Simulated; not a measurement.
**From formation energies to a reaction energy: CdSn2O3**

Computed with an electronic-structure code, DFT PBE, scalar-relativistic, plane waves, PAW. All cells share a 420 eV cutoff and Γ-centred k meshes spaced at most about 0.3 Å⁻¹ (about 0.25 or finer for metals, 2π included). No spin polarisation.

Energies over the elements count from the elements' standard structures at the same level (O₂ as a molecule), with no fitted energy shifts. The references include grey tin.

All energies are static (0 K, no zero-point motion). No dispersion correction is applied, so the spacing and binding between layers, chains or molecules are poorly described (SnO P4/nmm).

A trial structure of CdSn2O3 (reached from: TmCo3B2 type (P6/mmm); relaxed: space group P6/mmm (No. 191), a = 6.101 Å, c = 3.061 Å) has a formation energy of -0.699 eV/atom. At its composition the lowest mixture among the elements and 11 reference phases computed alike (others may be missing) consists of these:

```json
{"phase": "Cd (solid)", "source": "element", "ΔE_f (eV/atom)": "-0.006"}
{"phase": "SnO2 (P4_2/mnm)", "source": "Materials Project", "ΔE_f (eV/atom)": "-1.612"}
{"phase": "SnO (P4/nmm)", "source": "COD", "ΔE_f (eV/atom)": "-1.261"}
```

The lowest database cell of Cd (-0.006) lies slightly below the reference, hence the non-zero entry.

**Question.** Write the balanced decomposition and find its energy per atom, per formula unit and per mole of formula units.

**Answer.** Balancing Cd, Sn and O gives CdSn2O3 → Cd + SnO2 + SnO. The left side holds 6 atoms, and the products take 1/6 (Cd), 3/6 (SnO2) and 2/6 (SnO) of them. The mixture therefore lies at 1/6 × (-0.006) + 3/6 × (-1.612) + 2/6 × (-1.261) = -1.227 eV/atom. The reaction energy is -1.227 − (-0.699) = -0.528 eV/atom. Times 6 atoms that is -3.168 eV per CdSn2O3, and times 96.485 it is -306 kJ per mole of CdSn2O3. Decomposition is downhill, so the trial structure is unstable against this mixture.
